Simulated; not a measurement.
According to PBE (plane waves, PAW), P2O5 in the orthorhombic phase (Pnma; Pearson symbol oP28) relaxes to a = 9.723 Å, b = 4.949 Å, c = 7.420 Å. P on 4c has 4 nearest neighbours from 1.46 Å (tetrahedral); O on 4c has 2 nearest neighbours from 1.59 Å (bent). Against the elements it lies at -184 kJ/mol of atoms, with no fitted shifts.

It is gapped at this level: 4.82 eV (smallest direct gap 4.82 eV).

The first step of the workflow began from a Materials Project structure, measured or hypothetical; the Crystallography Open Database files this formula in space group No. 62, but the cells were not matched. Its standing as an ambient phase is unchecked. The PBE relaxation kept the symmetry of its start; its stability against distortions is not shown here. A crystal of weakly bound layers computed without a dispersion correction: the cell and the soft elastic constants depend strongly on that. The references are the lowest solids computed at this level, not always the standard phases (solids in place of the gases).

Potentials: the later of the program's two PAW sets.
